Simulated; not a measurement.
Values for one crystal, relaxed and computed with r²SCAN (plane waves, PAW); other levels are named.

```yaml
volume_per_atom: 16.53 Å³
electronic_character: metallic (no gap)
Bulk modulus (Birch–Murnaghan fit): 147 GPa
Elastic constants (relaxed ions, GPa): C11 = 278, C12 = 81.3, C44 = 4.5
Formation energy from the elements (no fitted shifts): -0.62 eV/atom
mechanical_stability: stable (all eigenvalues of C positive)
Gap with spin–orbit coupling: none (metallic)
```

**Question.** Which of these materials gives this?
(A) FePt, L1₀ or tetragonal B2
(B) CoW, rock salt
(C) AlPt, rock salt
(D) CoPtW, P3m1 (Co on 1a, Pt on 1b, W on 1c)

**Answer.** C, AlPt, rock salt

Space group Fm-3m (rock salt). The start of the workflow was typed in or built on a structure type; neither database checked (COD, Materials Project) lists it. Its standing as an ambient phase is unchecked. Symmetry was held in the r²SCAN relaxation; whether a distortion lowers the energy is not shown. The run is not spin-polarised. As this level gives no gap, shear constants depend on the k-mesh and smearing (Fermi–Dirac, 0.1 eV here). The references are the lowest solids computed at this level, not always the standard phases. Spin–orbit coupling is left out wherever it is not named.

Potentials: the earlier of the program's two PAW sets. The files were generated under PBE; for other functionals the program regenerates the frozen cores, and for LDA and PBEsol the local potential too.
